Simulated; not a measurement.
## Mg2CrIn3S8 — coordination and ³³S quadrupole coupling

Cell: a computed structure from the Materials Project (it need not be an observed phase), ions relaxed with PBE at fixed cell.

```yaml
crystal:
  lattice:
    - [3.79895, 2.19332, 6.16514]
    - [-3.79895, 2.19332, 6.16514]
    - [0.00000, -4.38664, 6.16514]
  atoms:
    - { symbol: Mg, position: [0.87453, 0.87453, 0.87453] }
    - { symbol: Mg, position: [0.12547, 0.12547, 0.12547] }
    - { symbol: Cr, position: [0.50000, 0.50000, 0.50000] }
    - { symbol: In, position: [0.50000, 0.00000, 0.50000] }
    - { symbol: In, position: [0.00000, 0.50000, 0.50000] }
    - { symbol: In, position: [0.50000, 0.50000, 0.00000] }
    - { symbol: S, position: [0.73007, 0.27707, 0.73007] }
    - { symbol: S, position: [0.72293, 0.26993, 0.26993] }
    - { symbol: S, position: [0.25745, 0.25745, 0.25745] }
    - { symbol: S, position: [0.26993, 0.26993, 0.72293] }
    - { symbol: S, position: [0.74255, 0.74255, 0.74255] }
    - { symbol: S, position: [0.73007, 0.73007, 0.27707] }
    - { symbol: S, position: [0.26993, 0.72293, 0.26993] }
    - { symbol: S, position: [0.27707, 0.73007, 0.73007] }
```

Atoms are numbered from 1 in the order listed; like atoms form one site, named after its first atom.

All values are calculated (DFT, PBE+U (U = 2.5 eV on Cr d), plane waves and PAW, scalar-relativistic, collinear spin, 420 eV cutoff, Γ-centred 5×5×5 k-points, Fermi–Dirac smearing 0.02 eV), not measured. Start moments as typed (μB): 3 on each Cr, none on the rest.

Q(³³S) = -69.40 mb.

Question: Rank these S sites by |C_Q|, smallest first.
A. S9: 1 Mg at 2.44 Å, 3 In at 2.60 Å
B. S7: 1 Cr at 2.47 Å, 1 Mg at 2.50 Å, 2 In at 2.65 Å

Answer: A (1.02 MHz, η = 0.00), B (2.96 MHz, η = 0.11).

An axis of threefold or higher order runs through S9, so V_zz lies along it and η is zero. Like point charges on the first shell alone (each adding as 1/d³) would put S9 above S7: the kind of neighbour, the covalent part of each bond and the atoms beyond the first shell count as well.

Without spin–orbit coupling (the program notes it for In) the gradients can shift by some per cent, and by up to a factor of two, as the program warns. All moments are parallel here, as the start or the cell imposes; many such compounds order antiparallel, where fields and spin densities carried over to other atoms largely cancel. The magnetic order is the one that the run reached from its start moments, not necessarily the measured one.

Timing: the run behind this (14 atoms in its input) took 4.2 min of wall time on one thread of Arm Neoverse V1, with a peak memory of 1.3 GiB. The command was `dft run input.yaml --threads 1 --pin off --max-ram 3072MiB --backend cpu --events-out ev --progress --plain --runs-dir out`. The host was shared, so the time is rough. The program was a development build.
